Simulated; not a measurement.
### Question
ZrGeS in space group P4/nmm (No. 129; Zr on 2c, Ge on 2a, S on 2c) is relaxed with PBE in a plane-wave PAW code. What lattice parameters of the conventional cell result?

### Answer
a = 3.651 Å, c = 8.079 Å.

### Question
Give the free coordinates with the occupied sites.

### Answer
In one choice of origin and axes:

| atom | site | symmetry | x | y | z |
|---|---|---|---|---|---|
| Zr | 2c | 4mm | 0.5000 | 0.0000 | 0.2761 |
| Ge | 2a | -4m2 | 0.0000 | 0.0000 | 0.0000 |
| S | 2c | 4mm | 0.0000 | 0.5000 | 0.3789 |

### Question
Is it a metal or does it have a gap at this level?

### Answer
No gap at this level.

The workflow started from a Materials Project entry (that database holds measured and hypothetical structures alike); the Crystallography Open Database files this formula in space group No. 129, but the cells were not matched. Whether it is the stable phase at ambient conditions was not checked. The cell was relaxed with PBE under the symmetry of its start; whether a distortion lowers the energy is not shown. No spin polarisation was allowed. Scalar-relativistic: spin–orbit coupling is off unless named, which matters more the heavier the elements.

Potentials: the later of the program's two PAW sets.
